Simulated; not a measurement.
# Varying the input for CoCN

The reference input for the program (plane-wave DFT with PAW):

```yaml
crystal:
  lattice:
    - [1.40198823, 0.809438282, 3.6070378002]
    - [-1.40198823, 0.809438282, 3.6070378002]
    - [0.0, -1.618876564, 3.6070378002]
  atoms:
    - { symbol: Co, position: [0.997495, 0.997495, 0.997495], spin: 3.0 }
    - { symbol: C, position: [0.55512233, 0.55512233, 0.55512233] }
    - { symbol: "N", position: [0.438166, 0.438166, 0.438166] }
basis:
  ecutwfc: 420
kpoints:
  mp_grid: { grid: [6, 6, 6] }
hamiltonian:
  xc: pbe
scf:
  occupations: { method: gaussian, width: 0.1 }
  lower_state_search: "off"
output:
  forces: true
  stress: true
  eigenvalues: true
  populations: true
magnetization:
  spin_polarized: true
```

Command:

```bash
dft run input.yaml --threads 1 --pin off --max-ram 1331MiB --backend cpu --events-out ev --progress --plain --runs-dir out
```

The run converges in 21 SCF iterations on 32 irreducible k-points: pressure -0.79 GPa, largest force 0.164 eV/Å, no gap, cell moment 0.00 μB. It warns that the starting moments were lost.

These settings were drawn at random to show what each does; none of the numbers is a converged property of the crystal. Each trial's input is given as a difference from the reference's; energies are extrapolated to zero smearing where there is one, and pressure is positive in compression.

Trial 1:

```diff
 crystal:
   atoms:
-    - { symbol: Co, position: [0.997495, 0.997495, 0.997495], spin: 3.0 }
+    - { symbol: Co, position: [0.997495, 0.997495, 0.997495] }
 basis:
-  ecutwfc: 420
+  ecutwfc: "14 Ha"
+  ecutrho_ratio: 8
 scf:
-  occupations: { method: gaussian, width: 0.1 }
-  lower_state_search: "off"
+  occupations: { method: cold, width: 0.019 }
 output:
-  populations: true
-magnetization:
-  spin_polarized: true
```

The run converges in 7 SCF iterations on 32 irreducible k-points: energy 11.5 meV per atom above the reference, pressure -0.55 GPa, largest force 0.209 eV/Å, no gap. It warns that the cutoff lies under the recommended one, 420 eV for these potentials.

Trial 2:

```diff
 crystal:
   atoms:
-    - { symbol: Co, position: [0.997495, 0.997495, 0.997495], spin: 3.0 }
+    - { symbol: Co, position: [0.997495, 0.997495, 0.997495] }
 hamiltonian:
-  xc: pbe
+  xc: pbesol
 scf:
-  lower_state_search: "off"
+  convergence: { dr2_threshold: "1e-5 eV" }
 output:
-  populations: true
-magnetization:
-  spin_polarized: true
```

The run converges in 6 SCF iterations on 32 irreducible k-points: pressure -9.76 GPa, largest force 0.409 eV/Å, no gap. It warns that the SCF threshold is loose for the forces; that the SCF threshold is loose for the stress.

Trial 3 (origin moved):

```diff
 crystal:
   atoms:
-    - { symbol: Co, position: [0.997495, 0.997495, 0.997495], spin: 3.0 }
-    - { symbol: C, position: [0.55512233, 0.55512233, 0.55512233] }
-    - { symbol: "N", position: [0.438166, 0.438166, 0.438166] }
+    - { symbol: Co, position: [1.034495, 1.028495, 1.543495] }
+    - { symbol: C, position: [0.59212233, 0.58612233, 1.10112233] }
+    - { symbol: "N", position: [0.475166, 0.469166, 0.984166] }
 basis:
-  ecutwfc: 420
+  ecutwfc: 190
+  ecutrho_ratio: 5
 kpoints:
-  mp_grid: { grid: [6, 6, 6] }
+  mp_grid: { grid: [4, 1, 2] }
 scf:
-  occupations: { method: gaussian, width: 0.1 }
-  lower_state_search: "off"
+  occupations: { method: fermi_dirac, width: 0.0074 }
+  mixing: { beta: 0.39, ndim: 12 }
+  max_iter: 76
 output:
-  populations: true
-magnetization:
-  spin_polarized: true
```

The run converges in 14 SCF iterations on 6 irreducible k-points: energy 10.94 eV per atom above the reference, pressure 27.24 GPa (unreliable at so low a cutoff), largest force 2.186 eV/Å (unreliable too), no gap. It warns that the cutoff lies under the recommended one, 420 eV for these potentials; that the mesh lowers the symmetry.

Trial 4:

```diff
 crystal:
   atoms:
-    - { symbol: Co, position: [0.997495, 0.997495, 0.997495], spin: 3.0 }
+    - { symbol: Co, position: [0.997495, 0.997495, 0.997495] }
 hamiltonian:
+  pseudopotentials: { kind: nc, frozen_core: stored }
 scf:
-  occupations: { method: gaussian, width: 0.1 }
-  lower_state_search: "off"
+  occupations: { method: methfessel_paxton, width: 0.061 }
+  max_iter: 77
 output:
-  populations: true
-magnetization:
-  spin_polarized: true
```

The program refuses the input:

```text
Error: inconsistent input (hamiltonian.pseudopotentials.frozen_core, hamiltonian.pseudopotentials.kind): the key says how the frozen core of a PAW file is taken — remove the key, or set kind: paw or paw_fr
```

Next try, with these keys changed back:

```diff
 hamiltonian:
-  pseudopotentials: { kind: nc, frozen_core: stored }
```

The run converges in 6 SCF iterations on 32 irreducible k-points: energy 0.35 meV per atom above the reference, pressure -0.77 GPa, largest force 0.189 eV/Å, no gap.

Trial 5:

```diff
 crystal:
   atoms:
-    - { symbol: Co, position: [0.997495, 0.997495, 0.997495], spin: 3.0 }
+    - { symbol: Co, position: [0.997495, 0.997495, 0.997495] }
 hamiltonian:
-  xc: pbe
+  xc: lda
 scf:
-  lower_state_search: "off"
 output:
-  populations: true
-magnetization:
-  spin_polarized: true
```

The run converges in 7 SCF iterations on 32 irreducible k-points: pressure -17.22 GPa, largest force 0.164 eV/Å, no gap.

Wall time of the runs with 3 atoms in the input, where recorded: PBEsol single point, 3 s; LDA single point, 3.1 s; PBE single point (4 runs), 1.6 to 11 s each. They ran on one thread (processor not recorded). The times give a sense of scale, and aren't a controlled comparison. The program was a development build.
